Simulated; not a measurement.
V2O3:
```
CELL_PARAMETERS angstrom
      2.38731     1.37831     4.74342
     -2.38731     1.37831     4.74342
      0.00000    -2.75663     4.74342
ATOMIC_POSITIONS crystal
  V  0.16027 0.16027 0.16027
  V  0.83973 0.83973 0.83973
  V  0.33973 0.33973 0.33973
  V  0.66027 0.66027 0.66027
  O  0.57567 0.25000 0.92433
  O  0.42433 0.75000 0.07567
  O  0.75000 0.07567 0.42433
  O  0.25000 0.92433 0.57567
  O  0.07567 0.42433 0.75000
  O  0.92433 0.57567 0.25000
```
The run started spin-polarised and ended ferromagnetic.

Relaxed with PBEsol.

Problem. Tabulate the valence density and the electron localisation function along the shortest V–O contact (1.95 Å), DFT-PBEsol with PAW potentials.

Solution. 

| distance from V (Å) | density (e/Å³) | ELF |
|---|---|---|
| 0.19 | 14.38 | 0.71 |
| 0.29 | 11.82 | 0.74 |
| 0.39 | 8.86 | 0.74 |
| 0.49 | 6.02 | 0.70 |
| 0.58 | 3.70 | 0.59 |
| 0.68 | 2.09 | 0.40 |
| 0.78 | 1.18 | 0.22 |
| 0.88 | 0.77 | 0.14 |
| 0.97 | 0.68 | 0.17 |
| 1.07 | 0.78 | 0.39 |
| 1.17 | 1.02 | 0.65 |
| 1.27 | 1.47 | 0.80 |
| 1.36 | 2.22 | 0.83 |
| 1.46 | 3.33 | 0.81 |
| 1.56 | 4.66 | 0.73 |
| 1.66 | 5.93 | 0.60 |
| 1.75 | 6.90 | 0.42 |

The density is the valence pseudo-density with augmentation charge, so density and ELF within about 1 Å of a nucleus are not all-electron values.

Space group R-3c (corundum). The cell was relaxed with PBEsol under the symmetry of its start. The final state is ferromagnetic, chosen from 5 collinear starts compared on coarse meshes (ties went to the first, and starts can fall back to one state), not a proven ground state. No Hubbard U is applied.

Potentials: the later of the program's two PAW sets.
